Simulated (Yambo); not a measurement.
Yambo run on Rb2O (space group R-3m, No. 166). The wavefunctions are norm-conserving PBEsol (Quantum ESPRESSO, 84 Ry, no spin-orbit coupling) ones on a 4×4×4 mesh (12 occupied bands); a = 4.7472 Å, b = 4.7472 Å, c = 4.7472 Å, α = 59.41°, β = 59.41°, γ = 59.41°.

Yambo input:

```
rim_cut
gw0
dyson
el_el_corr
HF_and_locXC
ppa
em1d
RandQpts= 1000000
RandGvec= 1 Ry
EXXRLvcs= 84 Ry
VXCRLvcs= 336 Ry
Chimod= "HARTREE"
% BndsRnXp
 1 | 133 |
%
NGsBlkXp= 7 Ry
% LongDrXp
 1.0 | 1.0 | 1.0 |
%
PPAPntXp= 55 eV
% GbndRnge
 1 | 133 |
%
GTermKind= "BG"
DysSolver= "n"
ExtendOut
% QPkrange
 1 | 1 | 12 | 13 |
 7 | 7 | 12 | 12 |
%
```

k points by index: 1 = Γ, 7 = F.

Resulting energies as the program prints them:

```
#    K-point    Band    Eo [eV]    E [eV]    E-Eo [eV]    Vxc [eV]    Vnlxc [eV]    Sc|Eo [eV]    Sc|E [eV]    dSc/dw|Eo [eV]    Re(Z)    Im(Z)
#
    1    12    -0.716337    -1.753533    -1.037196    -15.89131    -20.93138    3.715928    4.002876    -7.525194    0.783348    -0.003515
    1    13    1.494202    1.761791    0.267589    -7.382961    -3.761365    -3.313457    -3.354007    -4.122459    0.868434    -0.818550E-3
    7    12    0.000000    -0.929123    -0.929123    -17.71127    -22.90273    3.998605    4.262337    -7.722650    0.778933    -0.001608
```
(The two width columns are left out.) Convergence of these settings isn't established.

Geometry relaxed with PBEsol.

The structure is a Materials Project entry; no match was found in the copy of COD used, and its stability was not checked.
